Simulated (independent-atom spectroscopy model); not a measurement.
k-ratios are calculated against notional pure-element standards by Monte Carlo with 8000 tracks; absorption is included, secondary fluorescence is not, and H to Be give no line.

Task: At 20 keV and take-off angle 40° a compound of density 7.5 g/cm³ gives the k-ratios W Lα 0.664, S Kα 0.151. It holds only these elements. What is its simplest formula?

Result: The composition follows by iterating the matrix correction: WS₂, with mass fractions W 74.1 %, S 25.9 %. The matrix corrections, mass fraction over k-ratio, are W 1.12, S 1.71; the escaping fractions of the generated X-rays are W 0.96, S 0.43.

Run: 0.59 s of CPU time on 1 thread of Intel(R) Xeon(R) Processor @ 2.60GHz (shared host), peak memory 0.87 GiB. The time includes the standards where they had not yet been cached.
